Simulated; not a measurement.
Task: NbAs in space group I4_1md (No. 109; Nb on 4a, As on 4a) is relaxed with LDA in a plane-wave PAW code. What lattice parameters of the conventional cell result?

Result: a = 3.417 Å, c = 11.531 Å.

Task: Give the free coordinates with the occupied sites.

Result: In one choice of origin and axes:

```tsv
atom	site	symmetry	x	y	z
Nb	4a	2mm.	0.0000	0.0000	0.7493
As	4a	2mm.	0.0000	0.0000	0.1677
```

Task: Is it a metal or does it have a gap at this level?

Result: No gap at this level.

Symmetry was held in the LDA relaxation. No spin polarisation was allowed. A small band overlap can be real or an error of a semilocal functional. Spin–orbit coupling is left out wherever it is not named.

Potentials: the earlier of the program's two PAW sets. The files were generated under PBE; for other functionals the program regenerates the frozen cores, and for LDA and PBEsol the local potential too.
